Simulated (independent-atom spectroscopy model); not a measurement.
Calculated thin-foil intensities (RBEB ionisation, xraylib yields and rates) for an ideal detector. Only a fixed set of main lines is modelled (Kα, Kβ; from Sc Lℓ, Lη, Lα, Lβ1-4,6,15, Lγ1-3; from Gd Mα and Mβ, which are rough), and Siegbahn partners within 80 eV are merged at their weighted mean. Lines under 0.5 % are left out. Conditions: 200 keV beam, spectrum up to 40 keV.

Q: Every element of the compound shows at least one peak. Which elements are present, and in what ratio?

```tsv
energy (keV)	relative intensity
1.185	16.8
1.217	6.7
1.487	100.0
1.554	1.3
1.582	52.9
1.633	14.7
5.362	1.2
6.054	29.1
6.687	2.5
6.713	13.0
6.753	1.3
6.832	3.6
7.102	4.9
7.650	29.5
7.790	2.3
8.098	1.5
8.607	2.5
8.709	12.8
8.847	3.2
9.048	5.1
10.144	2.3
10.490	1.4
```

In this model the signal per atom, relative to the largest, is 0.549 for the peak at 6.054, 0.472 for the peak at 1.487, 1.00 for the peak at 1.582.

A: GdLuAl₄. Assignments: 1.185 Gd Mα1,2, 1.217 Gd Mβ, 1.487 Al Kα1,2, 1.554 Al Kβ1,3, 1.582 Lu Mα1,2, 1.633 Lu Mβ, 5.362 Gd Lℓ, 6.054 Gd Lα1,2, 6.687 Gd Lβ4, 6.713 Gd Lβ1, 6.753 Lu Lℓ, 6.832 Gd Lβ3, 7.102 Gd Lβ2,15, 7.650 Lu Lα1,2, 7.790 Gd Lγ1, 8.098 Gd Lγ2,3, 8.607 Lu Lβ4, 8.709 Lu Lβ1, 8.847 Lu Lβ3, 9.048 Lu Lβ2,15, 10.144 Lu Lγ1, 10.490 Lu Lγ2,3. Intensity over signal per atom gives Gd 29.1/0.549 ≈ 53, Al 100.0/0.472 ≈ 210, Lu 52.9/1.00 ≈ 53, in the ratio 1 : 4 : 1.
